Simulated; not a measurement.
**TiSi: Sn on the Si sites**

All numbers below come from an electronic-structure code, DFT r2SCAN, scalar-relativistic, plane waves, PAW. Run with 500 eV cutoff, 6×6×6 k-mesh, Gaussian smearing of 0.10 eV, no spin polarisation.

Reference structure (relaxed):

```
CELL_PARAMETERS angstrom
-3.64934 0.00000 4.12804
-3.64934 0.00000 -4.12804
0.00000 -7.62482 0.00000
ATOMIC_POSITIONS crystal
Ti 0.52538 0.47462 0.50000
Ti 0.02538 0.97462 0.50000
Ti 0.52538 0.97462 0.50000
Ti 0.02538 0.47462 0.50000
Ti 0.52538 0.97462 0.00000
Ti 0.02538 0.47462 0.00000
Ti 0.52538 0.47462 0.00000
Ti 0.02538 0.97462 0.00000
Si 0.77538 0.22462 0.25000
Si 0.27538 0.72462 0.25000
Si 0.27538 0.72462 0.75000
Si 0.77538 0.22462 0.75000
Si 0.27538 0.22462 0.75000
Si 0.77538 0.72462 0.75000
Si 0.27538 0.22462 0.25000
Si 0.77538 0.72462 0.25000
```

Sn takes some of the 8 Si sites (atoms counted from 1 in the order above); cell and atoms are relaxed within the symmetry of each ordered start. The mixing energy is per mixed site over the two end members in this structure and cell, which needn't be the stable phases, so a gain doesn't show that the mixture is stable. These are small ordered cells, not random alloys.

End members: TiSi at 14.36 Å³/atom and TiSn at 19.53 Å³/atom.

(1) Do Si and Sn mix with a gain or a cost in energy here?

(2) How well does Vegard's rule hold for the volume?

## Answers

(1) With a cost in all cells computed: 69.3 meV/site at x = 0.125 (sites 13), 82.4 meV/site at x = 0.250 (sites 9 10), 145.8 meV/site at x = 0.750 (sites 9 11 13 14 15 16).

(2) The excess over the straight line is +0.61 % at x = 0.125, +0.93 % at x = 0.250, +0.68 % at x = 0.750.

Cost: 5 runs of about 54 core-minutes in all, on Oxide Virtual Turin-like Processor (Zen 5) (shared hosts).